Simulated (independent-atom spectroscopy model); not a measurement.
Simulated for a thin foil from relativistic binary-encounter-Bethe cross sections with tabulated yields, Coster-Kronig feeding and branching; no absorption or detector response. Only a fixed set of main lines is modelled (Kα, Kβ; from Sc Lℓ, Lη, Lα, Lβ1-4,6,15, Lγ1-3; from Gd Mα and Mβ, which are rough), and Siegbahn partners within 80 eV are merged at their weighted mean. Lines under 0.5 % are left out. Conditions: 80 keV beam, spectrum up to 40 keV.

Problem. Which composition gives this spectrum?

```
energy (keV)  relative intensity
       1.582                 1.1
       1.806                26.7
       1.872                11.4
       1.943                 1.6
       2.634                 3.7
       2.806                 1.1
       2.984               100.0
       3.151                37.9
       3.188                 1.9
       3.223                 9.3
       3.256                0.71
       3.348                 9.1
       3.437                0.63
       3.520                 3.5
       3.604                50.9
       3.747                 1.7
       3.844                22.1
       3.915                 8.4
       4.101                 6.4
       4.349                 2.8
       4.600                 1.7
      14.142                11.4
      15.832                 1.8
      21.990                 7.4
      22.163                14.0
      24.932                 3.8
      25.456                0.65
      26.111                 2.6
      26.359                 4.8
      29.710                 1.4
```

In this model the signal per atom, relative to the largest, is 1.00 for the peak at 1.806, 0.938 for the peak at 2.984, 0.954 for the peak at 3.604.

A. Sr₂Ag₄Sb
B. SrAg₄Sb₂
C. Sr₂Ag₅Sb
D. SrAgSb

Solution. B. Assignments: 1.582 Sr Lℓ, 1.806 Sr Lα1,2, 1.872 Sr Lβ1, 1.943 Sr Lβ3,4, 2.634 Ag Lℓ, 2.806 Ag Lη, 2.984 Ag Lα1,2, 3.151 Ag Lβ1, 3.188 Sb Lℓ, 3.223 Ag Lβ3,4, 3.256 Ag Lβ6, 3.348 Ag Lβ2,15, 3.437 Sb Lη, 3.520 Ag Lγ1, 3.604 Sb Lα1,2, 3.747 Ag Lγ2,3, 3.844 Sb Lβ1, 3.915 Sb Lβ3,4, 4.101 Sb Lβ2,15, 4.349 Sb Lγ1, 4.600 Sb Lγ2,3, 14.142 Sr Kα1,2, 15.832 Sr Kβ1,3, 21.990 Ag Kα2, 22.163 Ag Kα1, 24.932 Ag Kβ1,3, 25.456 Ag Kβ2, 26.111 Sb Kα2, 26.359 Sb Kα1, 29.710 Sb Kβ1,3. Intensity over signal per atom gives Sr 26.7/1.00 ≈ 27, Ag 100.0/0.938 ≈ 110, Sb 50.9/0.954 ≈ 53, in the ratio 1 : 4 : 2.
